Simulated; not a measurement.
Q: GePt in space group Pnma (No. 62; Pt on 4c, Ge on 4c) is relaxed with DFT-LDA with PAW potentials. What lattice parameters of the conventional cell result?

A: a = 5.705 Å, b = 3.689 Å, c = 6.022 Å.

Q: Give the free coordinates with the occupied sites.

A: In one choice of origin and axes:

| atom | site | symmetry | x | y | z |
|---|---|---|---|---|---|
| Pt | 4c | .m. | 0.0011 | 0.2500 | 0.8089 |
| Ge | 4c | .m. | 0.1851 | 0.2500 | 0.4110 |

Q: Is it a metal or does it have a gap at this level?

A: No gap at this level.

The LDA relaxation kept the symmetry of its start; of distortions, only those at the zone centre were tested. No spin polarisation was allowed. Scalar-relativistic: spin–orbit coupling is off unless named, which matters more the heavier the elements.

Potentials: the later of the program's two PAW sets.
